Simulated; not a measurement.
Polymorphs of TiRuN2

The calculation used an electronic-structure code, DFT PBE, scalar-relativistic, plane waves, PAW. Settings: cutoff 420 eV, Γ-centred meshes spaced at most about 0.3 Å⁻¹, and about 0.25 Å⁻¹ or finer for metals (2π included), Gaussian smearing. Spin is collinear in cells that carry moments; the others ran without spin or lost their moments.

The zero of energy is the elements' standard structures at the same level (N₂ as a molecule); no fitted shifts are applied.

These are static total energies at zero pressure. The comparison covers the computed candidates alone. For metals, differences of a few meV/atom aren't resolved. Another magnetic order may lie lower.

Invented guesses were relaxed alike, and ends that match in structure, energy and magnetic state were merged. ΔE counts from the first row. Coordination counts N atoms around Ru and Ti (those within 1.25 times the shortest such distance or 1.15 times the sum of covalent radii, 1.27 where that leaves under three; a plus sign parts nearer from farther groups; the shortest distance is added where it exceeds 1.18 times the sum of covalent radii). The ends were matched against large subsets of the Crystallography Open Database and the Materials Project, so a missing match doesn't prove that a structure is unreported.

```
 #                                            reached from           type and space group  atoms  Å³/atom            coordination  ΔE (meV/atom)  gap on mesh (eV)           moments  in databases
 1                                     HoCuSe2 type (P3m1)                 P3m1 (No. 156)      4     10.8            Ti 3+3, Ru 4              0              0.00              none      no match
 2                 CuHgO2 type (C2/m), changed on relaxing                 R-3m (No. 166)      4      9.6              Ti 6, Ru 6             50              0.00              none      no match
 3                     a cell proposed by chemical analogy                P-4m2 (No. 115)      4     12.0              Ti 4, Ru 4             54              0.00              none      no match
 4                     a cell proposed by chemical analogy  chalcopyrite, I-42d (No. 122)      8     12.0              Ti 4, Ru 4             56              0.00              none      no match
 5                     a cell proposed by chemical analogy             I4_1/amd (No. 141)      8      9.8              Ti 6, Ru 6             85              0.00              none      no match
 6                                    LiSbS2 type (P4/mmm)               P4/mmm (No. 123)      4      9.8              Ti 6, Ru 6            112              0.00  parallel, 0.3 μB      no match
 7  ordered mixture on the cation sites of nickel arsenide                P-3m1 (No. 164)      4      9.8              Ti 6, Ru 6            122              0.00              none      no match
 8                                   FeCuPt2 type (P4/mmm)               P4/mmm (No. 123)      4      9.3              Ti 8, Ru 8            581              0.00              none      no match
 9                                   MnTlRh2 type (P4/mmm)               P4/mmm (No. 123)      4      9.4              Ti 8, Ru 8            822              0.00              none      no match
10                                             random cell               P6/mmm (No. 191)      4     13.6  Ti 12 from 3.2 Å, Ru 6           2054              0.00              none      no match
```

The lowest: Space group P3m1 (No. 156), trigonal, a = 3.090 Å, c = 5.222 Å. Ti is surrounded by 3 N at 2.00 Å, 3 N at 2.24 Å and 3 Ru at 2.91 Å; Ru has 4 N at 2.01–2.02 Å and 3 Ti at 2.91 Å; N on its first site is surrounded by 3 Ti at 2.00 Å and 1 Ru at 2.02 Å; N on its second site has 3 Ru at 2.01 Å and 3 Ti at 2.24 Å. Its energy over the elements is −0.57 eV/atom. It lies below the elements, which doesn't yet make it stable against other compounds or structures. An observed structure of this formula, if there is one, may be missing.

```
Ti Ru N
1.0
     3.08984    0.00000    0.00000
    -1.54492    2.67588    0.00000
     0.00000    0.00000    5.22172
Ti Ru N
1 1 2
Direct
  0.00000 0.00000 0.96133
  0.33333 0.66667 0.40118
  0.33333 0.66667 0.78725
  0.66667 0.33333 0.22225
```

The second: Space group R-3m (No. 166), trigonal, a = 3.171 Å, c = 13.264 Å. Around Ti lie 6 N at 2.14 Å and 6 Ru at 2.87 Å; Ru has 6 N at 2.14 Å and 6 Ti at 2.87 Å; N is surrounded by 3 Ru at 2.14 Å and 3 Ti at 2.14 Å. Counting N atoms around Ru and Ti, the first has Ti 3+3, Ru 4 and the second has Ti 6, Ru 6. Cells relaxed within their symmetry can be saddle points.

```
Ti Ru N
1.0
     1.58561    0.91545    4.42124
    -1.58561    0.91545    4.42124
     0.00000   -1.83091    4.42124
Ti Ru N
1 1 2
Direct
  0.00000 0.00000 0.00000
  0.50000 0.50000 0.50000
  0.75035 0.75035 0.75035
  0.24965 0.24965 0.24965
```

Some candidate types were left out of the draw beforehand, so a known form may be missing.
